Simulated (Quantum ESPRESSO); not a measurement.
```
CO2
1.0
    5.06931     0.00000     0.00000
    0.00000     5.06931     0.00000
    0.00000     0.00000     7.23203
C O
4 8
Direct
  0.98879   0.01121   0.75000
  0.48879   0.48879   0.00000
  0.01121   0.98879   0.25000
  0.51121   0.51121   0.50000
  0.67499   0.34761   0.49267
  0.15239   0.17499   0.74267
  0.32501   0.65239   0.99267
  0.84761   0.82501   0.24267
  0.17499   0.15239   0.25733
  0.65239   0.32501   0.00733
  0.82501   0.84761   0.75733
  0.34761   0.67499   0.50733
```
The cell comes from the Materials Project (a computed structure). It is CO2 in P4₁2₁2; whether this form has been observed was not checked. Stability against distortions was not tested. Forces on the atoms reach 0.46 eV/Å at this level.

A lattice sum over point charges, one formal value an element (C +4, O -2), with no Sternheimer factor, costs far less than a self-consistent run. Taken along the main axis of each site's self-consistent tensor, it gives:

```
site                            V along that axis, point charges (a.u.)
------------------------------  ---------------------------------------
C (atoms 1, 2, 3, 4)                                             -0.708
O (atoms 5, 6, 7, 8, 9, 10, …)                                    0.709
```

Question: How do the values of a PBE PAW density (pw.x of a modified build of Quantum ESPRESSO, JTH datasets) with the all-electron reconstruction of Petrilli and co-workers compare?

Answer: 
```tsv
site	Vzz, PAW (a.u.)	PAW over point charges
C	-0.506	0.7
O	0.756	1.1
```
  Cores are frozen. Against all-electron runs on small test molecules, this scheme's |Vzz| missed by +9 % on C, −2 to +6 % on O.
